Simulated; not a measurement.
Al₂W (Fddd), relaxed with r²SCAN (plane waves, PAW): a = 4.928 Å, b = 8.288 Å, c = 8.901 Å, α = 90.00°, β = 90.00°, γ = 90.00°.

```
Property        Value
--------------  -----
ΔH_f (eV/atom)  -0.07
```

**Question.** The same phase is relaxed and computed with PBEsol in the same code. What are the cell and these values now?

**Answer.** a = 4.920 Å, b = 8.274 Å, c = 8.891 Å, α = β = γ = 90.00°.

ΔH_f (eV/atom): -0.05

Typed or built starts, not in the databases checked: Al2W, Fddd (Al on 16f, W on 8b). All cells were relaxed under the symmetry of their starts (and spin orders); stability against distortions was not tested throughout. Named crystals with no word on spin ran without spin polarisation. Spin–orbit coupling is left out wherever it is not named.

Potentials: the earlier of the program's two PAW sets. The files were generated under PBE; for other functionals the program regenerates the frozen cores, and for LDA and PBEsol the local potential too.

The program is a plane-wave DFT code.

Formation energies count from the lowest solids of the elements computed at the same level, not from gases.
